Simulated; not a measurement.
Input:

Input:
```yaml
crystal:
  lattice:
    - [1.4138149307, -4.7708607084, 0.0]
    - [1.4138149307, 4.7708607084, 0.0]
    - [0.0, 0.0, 4.1408913019]
  atoms:
    - { symbol: Al, position: [0.5858110776, 0.4141889224, 0.25] }
    - { symbol: Ir, position: [0.8488863934, 0.1511136066, 0.25] }
    - { symbol: Al, position: [0.4141889224, 0.5858110776, 0.75] }
    - { symbol: Ir, position: [0.1511136066, 0.8488863934, 0.75] }
kpoints:
  mp_grid: { grid: [15, 15, 10] }
hamiltonian:
  xc: r2scan
  pseudopotentials: { paw: { folder: ./paw }, kind: paw }
scf:
  occupations: { method: gaussian, width: 0.1 }
checkpoint: { read: metal.run }
output: { write_density: true, elf: true, volumetric_format: npy }
basis: { fft_grid_basis: typed }
```

Output (shortened):

```
Pseudopotential: Al, paw, valence charge 3
Pseudopotential: Ir, paw, valence charge 17
Functional definition: r2SCAN
Crystal: 4 atoms, lattice volume = 55.862 Å³
Basis set: ecut = 500 eV, 1407 PW (Γ), exchange–correlation on 160×160×128 points (64 copies of the dense FFT grid, shifted against one another)
Bands: 28, of which v1, the nominal top of the filled ones, is band 20 counted from 1 (19 counted from 0)
Symmetry: 8 space group operations
Space group: Cmcm (ITA 63), of the structure as read, at distance tolerance 3.8e-5 Å
k-points: 384 of 2250
Stability of the state it starts from, as read at its close in the unpolarized treatment …
iter 1 solved again at ethr=4.74e-8 eV; its pass at ethr=3.10e-3 eV (dr2=1.90e-5 eV) is discarded
SCF iter   1: F=—  HF=-24983.714896 eV  |F-HF|=—  |Δ(HF+E_count)|=         —  Δρ=3.34e-7  dr2=3.11e-11  dr2_τ=2.37e-11  ethr=4.74e-8  ⟨swp⟩=3.8  Hψ=75788  notcnv=0
preconditioner: auto → Kerker (q_TF=auto, 2.581 Å⁻¹)
SCF iter   2: F=-24983.714896 eV  HF=-24983.714896 eV  |F-HF|=1.46e-11  |Δ(HF+E_count)|=   1.24e-7  Δρ=1.89e-7  dr2=1.38e-11  dr2_τ=1.51e-11  ethr=1.00e-12  ⟨swp⟩=6.2  Hψ=42021  notcnv=0
SCF 1 converged in 2 iterations: F = -24983.714896 eV  dr2 = 1.38e-11
SCF converged after 2 iterations
Free energy (F): -24983.714896 eV
Harris-Foulkes:  -24983.714896 eV  (|F-HF|=1.46e-11)
Internal energy: -24983.707968 eV  (E = F + TS)
E sigma→0 (E₀):  -24983.711432 eV
Entropy (-TS):   -0.006928 eV (-1.732 meV/atom)
Fermi energy:    17.179507 eV
--- Per-component energies (eV) ---
  E_band       = -383.650948
  E_kinetic    = 1139.237124
  E_local      = -3499.812612  (includes V_loc(G=0)·N_el)
  E_nonlocal   = 402.833959
  E_hartree    = 1382.687428
  E_xc         = -507.992654
  E_vxc        = -632.974330  (∫ρ·V_xc dr)
  E_paw        = -19535.898680  (= ΣΔE_a)
  E_vpaw       = -597.325914  (= ΣTr[D̂ρ^β])
  E_aug_tail   = 0.000460  (compensation charges beyond the density's cutoff)
  E_vtau       = 39.015550  (kinetic-family band-sum trace: ∫τ·v_τ [+ j·A + Jᵃ·Aᵃ] dr)
  E_ewald      = -4364.008695
  E_core_change = -0.754298  (= ΣΔE_core)
  E_smearing   = -0.006928  (= −TS)
  E_closure    = 0.000000  (closes the sum)
  Σ components = -24983.714896   (vs F -24983.714896, Δ=0.00e0)
  [band-id]    e_kinetic+e_local+e_nonlocal+2·e_hartree+e_vxc+e_vpaw+e_augmentation_tail+e_vtau = -383.650908   (vs E_band -383.650948, Δ=4.03e-5)
--- Band table (eV; the first three rows and the last of 384) ---
  k-point 0: bands = ["-76.6177", "-76.6112", "-32.9345", "-32.9170", "-32.8599", "-32.8349", "-32.7686", "-32.7441", "5.3672", "9.7211", "11.5257", "12.3603", "12.7258", "13.1441", "15.3865", "15.6583", "15.7877", "15.9624", "16.0144", "16.0841", "16.3375", …
  k-point 1: bands = ["-76.6176", "-76.6113", "-32.9339", "-32.9176", "-32.8595", "-32.8361", "-32.7680", "-32.7447", "5.4759", "9.7707", "11.3969", "12.3924", "12.6429", "13.1638", "14.9849", "15.5430", "15.8089", "15.8326", "16.0788", "16.1445", "16.4493", …
  k-point 2: bands = ["-76.6171", "-76.6118", "-32.9322", "-32.9190", "-32.8584", "-32.8392", "-32.7663", "-32.7465", "5.7979", "9.8336", "11.0673", "12.4218", "12.4962", "13.2211", "14.4180", "15.3709", "15.6146", "15.6655", "16.2158", "16.3592", "16.6163", …
  k-point 383: bands = ["-76.6144", "-76.6144", "-32.9387", "-32.9387", "-32.8388", "-32.8388", "-32.7564", "-32.7564", "8.6543", "8.6543", "10.5829", "10.5829", "12.9228", "12.9228", "14.1392", "14.1392", "15.5202", "15.5202", "16.3542", "16.3542", …
```

Cost: roughly 50 core-seconds on shared cores.

The start of the workflow was typed in or built on a structure type; neither database checked (COD, Materials Project) lists it. Whether it is the stable phase at ambient conditions was not checked. The r²SCAN relaxation kept the symmetry of its start; its stability against distortions is not shown here. The run is not spin-polarised. Spin–orbit coupling is left out wherever it is not named.

Potentials: the earlier of the program's two PAW sets. The files were generated under PBE; for other functionals the program regenerates the frozen cores, and for LDA and PBEsol the local potential too.

The program is a plane-wave DFT code.
